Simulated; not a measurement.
LaC (rock salt, Fm-3m) at seven volumes, PBEsol in a plane-wave PAW code, scaled uniformly. One row is withheld.

```tsv
V (Å³/atom)	P (GPa)
17.415	?
17.989	6.08
18.563	2.90
19.137	0.00
19.711	-2.48
20.285	-4.56
20.860	-6.32
```

Q: Fit the shown pressures and predict the withheld one.

A: Third-order Birch–Murnaghan: P = (3/2)B₀(x^(7/2) − x^(5/2))[1 + (3/4)(B′ − 4)(x − 1)] with x = (V₀/V)^(2/3). Least squares on the six rows gives V₀ = 19.137 Å³/atom, B₀ = 87.42 GPa, B′ = 3.97. At V = 17.415, x = 1.0649 and P = 9.94 GPa. The run itself gave 9.91 GPa.

The start of the workflow was typed in or built on a structure type; neither database checked (COD, Materials Project) lists it. Its standing as an ambient phase is unchecked. The cell was relaxed with PBEsol under the symmetry of its start. At this level the phase is dynamically unstable (imaginary phonons). Its formation energy is positive at this level. With imaginary phonons the cell is not even metastable: the rock-salt structure is held by symmetry. Spin–orbit coupling is left out wherever it is not named.

Potentials: the earlier of the program's two PAW sets. The files were generated under PBE; for other functionals the program regenerates the frozen cores, and for LDA and PBEsol the local potential too.
